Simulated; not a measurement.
## Formation energy of AlB2-type ThRu₂

The computed numbers are results of PBEsol, scalar-relativistic (no spin polarisation) in a plane-wave PAW code at 420 eV, 8×8×8 k-mesh, Gaussian smearing of 0.05 eV; PAW files: the program's generated set soft_2.

The start was a prototype's sites filled with these elements. The Crystallography Open Database lists the compound in space group Fd-3m, so this is a trial structure.

The structure is hexagonal, space group P6/mmm (No. 191). The conventional cell has a = 4.213 Å, b = 4.213 Å, c = 4.039 Å, α = 90.00°, β = 90.00°, γ = 120.00°. Th (site symmetry 6/mmm) has 12 Ru at 3.16 Å as nearest neighbours. Around Ru (site symmetry -6m2) lie 3 Ru at 2.43 Å. (Neighbours are counted to 15 % beyond the shortest distance.)

The elements were computed in their standard states with the same datasets, cutoff and functional (metals past bismuth relaxed, though not below 94.5 % of their measured volumes, the rest of the way estimated from pressure and bulk modulus). Total energies depend on the potentials used, so only differences within one code and one set of settings carry meaning.

Energy of the relaxed cell (3 atoms, smearing extrapolated to zero): -24689.213 eV. Elements, in eV/atom: Th -13056.138, Ru -5816.503.

Task: What is the formation energy?

Result: [-24689.213 − (1 × -13056.138 + 2 × -5816.503)] / 3 = -0.02 eV/atom, or -2 kJ per mole of atoms.

The value is for 0 K, without zero-point energy. A negative value shows stability against the elements alone, not against other compounds or structures.

For elements this heavy, spin–orbit coupling would shift levels and gaps; it isn't included here.

Wall times with 3 atoms in the input, where recorded: PBEsol fixed-volume relaxation (4 runs), 4.8 to 7.6 s each; PBEsol single point, 7 s. They ran on 4 threads (processor not recorded). The times give a sense of scale, and aren't a controlled comparison. The program was a development build.
